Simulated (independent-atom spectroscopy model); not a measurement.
X-ray reflectivity of NiO / CdTe / LiNbO₃ / C / InP

Calculated: specular X-ray reflectivity by Parratt recursion with Névot-Croce roughness and Henke factors; no beam divergence or background; θ is the grazing angle of incidence, not 2θ. Photon energy 10000 eV; layers from the top.

```csv
layer,density (g/cm³),thickness (nm),roughness of its top (nm)
NiO,6.01,3.56,0.85
CdTe,5.81,1.59,0.53
LiNbO₃,4.33,10.1,0.26
C,2.11,28.3,0.89
InP,4.81,substrate,0.97
```

```
θ (°)  log₁₀ R
 0.07    -0.02
 0.09    -0.03
 0.11    -0.03
 0.13    -0.04
 0.15    -0.05
 0.17    -0.06
 0.19    -0.22
 0.21    -0.10
 0.23    -0.54
 0.25    -0.22
 0.27    -0.52
 0.29    -1.16
 0.31    -0.94
 0.33    -1.37
 0.35    -1.58
 0.37    -1.15
 0.39    -1.22
 0.41    -1.55
 0.43    -1.55
 0.45    -1.48
 0.47    -1.73
 0.49    -2.27
 0.51    -2.24
 0.53    -2.15
 0.55    -2.45
 0.57    -2.69
 0.59    -2.36
 0.61    -2.31
 0.63    -2.57
 0.65    -2.88
 0.67    -2.80
 0.69    -2.83
 0.71    -3.26
 0.73    -4.15
 0.75    -3.67
 0.77    -3.62
 0.79    -4.12
 0.81    -3.90
 0.83    -3.54
 0.85    -3.60
 0.87    -4.02
 0.89    -4.26
 0.91    -4.04
 0.93    -4.21
 0.95    -4.95
 0.97    -4.55
 0.99    -4.17
 1.01    -4.23
 1.03    -4.42
 1.05    -4.29
 1.07    -4.14
 1.09    -4.24
 1.11    -4.55
 1.13    -4.73
 1.15    -4.67
 1.17    -4.79
 1.19    -5.21
 1.21    -5.37
 1.23    -5.11
 1.25    -5.13
```

The reflectivity stays below one half from 0.27° on. Away from its ends the grid shows 15 minima deeper than 0.02 in log₁₀ R, and log₁₀ R is -5.1 at 1.25°.
